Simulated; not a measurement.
CoSi2 (fluorite or antifluorite type), relaxed with PBE (plane waves, PAW): a = b = c = 5.3603 Å, α = β = γ = 90.00°.

```
Quantity              Value
--------------------  -----
ΔH_f (eV/atom)        -0.46
B₀ by P(V) fit (GPa)    178
```

Task: The same phase is relaxed and computed with LDA in the same code. What are the cell and these values now?

Result: a = 5.2742 Å, b = 5.2742 Å, c = 5.2742 Å, α = 90.00°, β = 90.00°, γ = 90.00°.

- ΔH_f (eV/atom) = -0.62
- B₀ by P(V) fit (GPa) = 203

All cells were relaxed under the symmetry of their starts (and spin orders); stability against distortions was not tested throughout. Rows with no word on spin ran without spin polarisation.

Potentials: the earlier of the program's two PAW sets. The files were generated under PBE; for other functionals the program regenerates the frozen cores, and for LDA and PBEsol the local potential too.

The program is a plane-wave DFT code.

Formation energies count from the lowest solids of the elements computed at the same level, not from gases.
